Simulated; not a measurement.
Input:

Input:
```yaml
crystal:
  lattice:
    - [2.814371389, 0.0, 0.0]
    - [-1.4071856945, 2.4373171186, 0.0]
    - [0.0, 0.0, 4.6728832333]
  atoms:
    - { symbol: Ag, position: [0.3333333333, 0.6666666667, 0.25] }
    - { symbol: Ag, position: [0.6666666667, 0.3333333333, 0.75] }
kpoints:
  mp_grid: { grid: [17, 17, 9] }
  band_path:
    path:
      - [[0.0, 0.0, 0.0], [0.5, 0.0, 0.0], [0.3333333333, 0.3333333333, 0.0], [0.0, 0.0, 0.0], [0.0, 0.0, 0.5], [0.5, 0.0, 0.5], [0.3333333333, 0.3333333333, 0.5], [0.0, 0.0, 0.5]]  # Γ-M-K-Γ-A-L-H-A
      - [[0.5, 0.0, 0.5], [0.5, 0.0, 0.0]]  # L-M
      - [[0.3333333333, 0.3333333333, 0.5], [0.3333333333, 0.3333333333, 0.0]]  # H-K
    npoints: 12
basis: { xc_grid: 2 }
hamiltonian:
  xc: lda
  pseudopotentials: { kind: paw }
scf:
  n_extra_bands: 8
  convergence: { dr2_threshold: 0.0000000001 }
  occupations: { method: gaussian, width: 0.1 }
checkpoint: { write: metal.run }
output:
  forces: true
  stress: true
  eigenvalues: true
  cutoff_correction: 700 eV
  dos:
    e_range: [-15.0, 12.0]
    de: 0.05
    nscf_kmesh: { grid: [25, 25, 13] }
    projected: { site_lists: { cell: [Ag] } }
```

Output (shortened):

```
Pseudopotential: Ag, paw, valence charge 19
Functional definition: SPW92
Crystal: 2 atoms, lattice volume = 32.054 Å³
Basis set: ecut = 420 eV, 627 PW (Γ), exchange–correlation on 40×40×64 points (8 copies of the dense FFT grid, shifted against one another)
Bands: 27, of which v1, the nominal top of the filled ones, is band 19 counted from 1 (18 counted from 0)
Symmetry: 24 space group operations
Space group: P63/mmc (ITA 194), of the structure as read, at distance tolerance 3.2e-5 Å
k-points: 165 of 2601
SCF iter   1: F=—  HF=-14916.310751 eV  |F-HF|=—  |Δ(HF+E_count)|=         —  Δρ=1.44e-2  dr2=5.49e-2  ethr=1.77e-3  ⟨swp⟩=4.9  Hψ=17381  notcnv=0  defer=83
preconditioner: auto → Kerker (q_TF=auto, 2.807 Å⁻¹)
SCF iter   2: F=—  HF=-14916.295529 eV  |F-HF|=—  |Δ(HF+E_count)|=   1.52e-2  Δρ=4.56e-3  dr2=3.95e-3  ethr=1.44e-4  ⟨swp⟩=2.6  Hψ=7692  notcnv=0  defer=139
SCF iter   3: F=—  HF=-14916.294296 eV  |F-HF|=—  |Δ(HF+E_count)|=   1.23e-3  Δρ=1.74e-3  dr2=3.15e-4  ethr=1.04e-5  ⟨swp⟩=2.2  Hψ=5417  notcnv=0  defer=139
SCF iter   4: F=—  HF=-14916.294226 eV  |F-HF|=—  |Δ(HF+E_count)|=   7.00e-5  Δρ=1.58e-4  dr2=3.73e-6  ethr=8.29e-7  ⟨swp⟩=2.5  Hψ=7385  notcnv=0  defer=139
SCF iter   5: F=—  HF=-14916.294235 eV  |F-HF|=—  |Δ(HF+E_count)|=   9.69e-6  Δρ=2.16e-5  dr2=1.38e-7  ethr=9.81e-9  ⟨swp⟩=2.5  Hψ=6927  notcnv=0  defer=139
SCF iter   6: F=—  HF=-14916.294235 eV  |F-HF|=—  |Δ(HF+E_count)|=   2.19e-8  Δρ=3.61e-6  dr2=3.22e-9  ethr=3.64e-10  ⟨swp⟩=2.5  Hψ=6332  notcnv=0  defer=139
SCF iter   7: F=—  HF=-14916.294235 eV  |F-HF|=—  |Δ(HF+E_count)|=  4.31e-10  Δρ=7.29e-7  dr2=1.74e-10  ethr=8.47e-12  ⟨swp⟩=2.2  Hψ=6065  notcnv=0  defer=139
SCF iter   8: F=-14916.294235 eV  HF=-14916.294235 eV  |F-HF|=5.46e-12  |Δ(HF+E_count)|=  4.73e-11  Δρ=1.55e-7  dr2=6.61e-12  ethr=1.00e-12  ⟨swp⟩=7.9  Hψ=17975  notcnv=0
SCF 1 converged in 8 iterations: F = -14916.294235 eV  dr2 = 6.61e-12
NSCF: frozen V_eff on 111 k-points
NSCF: frozen V_eff on 455 k-points
SCF converged after 8 iterations
Free energy (F): -14916.294235 eV
Harris-Foulkes:  -14916.294235 eV  (|F-HF|=5.46e-12)
Internal energy: -14916.291477 eV  (E = F + TS)
E sigma→0 (E₀):  -14916.292856 eV
Entropy (-TS):   -0.002758 eV (-1.379 meV/atom)
Estimated correction to a cutoff of 700 eV: -0.002179 eV
Fermi energy:    18.447871 eV
--- Per-component energies (eV) ---
  E_band       = -432.204808
  E_kinetic    = 1056.704539
  E_local      = -4202.145931  (includes V_loc(G=0)·N_el)
  E_nonlocal   = 172.372749
  E_hartree    = 1918.659700
  E_xc         = -368.653267
  E_vxc        = -470.900222  (∫ρ·V_xc dr)
  E_paw        = -7540.095734  (= ΣΔE_a)
  E_vpaw       = -825.555922  (= ΣTr[D̂ρ^β])
  E_aug_tail   = 0.000489  (compensation charges beyond the density's cutoff)
  E_ewald      = -5954.583637
  E_core_change = 1.449615  (= ΣΔE_core)
  E_smearing   = -0.002758  (= −TS)
  E_closure    =  0.000000  (closes the sum)
  Σ components = -14916.294235   (vs F -14916.294235, Δ=0.00e0)
  [band-id]    e_kinetic+e_local+e_nonlocal+2·e_hartree+e_vxc+e_vpaw+e_augmentation_tail = -432.204898   (vs E_band -432.204808, Δ=-8.93e-5)
--- Forces (eV/Å), atoms counted from 1 ---
  atom   1  Ag     0.00000000     0.00000000     0.00000000
  atom   2  Ag     0.00000000     0.00000000     0.00000000
  max |Σ_I F_I| component: 1.16e-18 eV/Å
--- Stress (GPa, compression-positive) ---
       -0.000125       0.000000       0.000000
        0.000000      -0.000125       0.000000
        0.000000       0.000000      -0.000647
  P = ⅓ Tr σ = -0.0003 GPa (-0.003 kbar)
--- Band table (eV; the first three rows and the last of 165) ---
  k-point 0: bands = ["-73.5081", "-73.4866", "-37.1394", "-36.9705", "-36.9705", "-36.9419", "-36.9419", "-36.9386", "10.0714", "11.5817", "13.3289", "13.5042", "13.5042", "13.7598", "13.7598", "14.2488", "14.2488", "15.3314", "15.3314", "17.6571", …
  k-point 1: bands = ["-73.5075", "-73.4872", "-37.1334", "-36.9697", "-36.9697", "-36.9447", "-36.9428", "-36.9428", "10.1705", "11.6006", "13.3087", "13.4807", "13.4807", "13.7337", "13.7337", "14.3143", "14.3143", "15.3197", "15.3197", "17.0707", …
  k-point 2: bands = ["-73.5056", "-73.4891", "-37.1161", "-36.9672", "-36.9672", "-36.9623", "-36.9453", "-36.9453", "10.4568", "11.6468", "13.2627", "13.4389", "13.4389", "13.6648", "13.6648", "14.4768", "14.4768", "15.2787", "15.2787", "15.9229", …
  k-point 164: bands = ["-73.4786", "-73.4784", "-37.1127", "-37.1110", "-37.0771", "-37.0681", "-36.9848", "-36.9829", "12.4530", "12.5072", "12.8883", "12.9988", "13.5277", "13.5894", "14.2033", "14.3088", "15.3593", "15.4018", "22.2985", "22.3764", …
```

Cost: very roughly 19 core-seconds on shared cores.

Space group P6_3/mmc (hcp (Mg type)). The first step of the workflow began from a Materials Project structure, measured or hypothetical; the Crystallography Open Database files this formula in space group No. 194, but the cells were not matched. It is not the phase usual at ambient conditions (space group No. 225). The LDA relaxation kept the symmetry of its start; whether a distortion lowers the energy is not shown. No spin polarisation was allowed. Scalar-relativistic: spin–orbit coupling is off unless named, which matters more the heavier the elements.

Potentials: the later of the program's two PAW sets.

The program is a plane-wave DFT code.
